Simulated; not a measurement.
PbS:
```
CELL_PARAMETERS angstrom
      0.00000     3.00432     3.00432
      3.00432     0.00000     3.00432
      3.00432     3.00432     0.00000
ATOMIC_POSITIONS crystal
  Pb 0.00000 0.00000 0.00000
  S  0.50000 0.50000 0.50000
```

Relaxed with PBE.

Problem. Give charges and volumes of the independent atoms from Bader basins, DFT-PBE with PAW potentials.

Solution. 

| atom | Bader charge (e) | Bader volume (Å³) |
|---|---|---|
| Pb1 | +1.00 | 25.5 |
| S2 | -1.00 | 28.8 |

Space group Fm-3m (rock salt). The cell was relaxed with PBE under the symmetry of its start; of distortions, only those at the zone centre were tested. Scalar-relativistic: spin–orbit coupling is off unless named, which matters more the heavier the elements.

Potentials: the later of the program's two PAW sets.
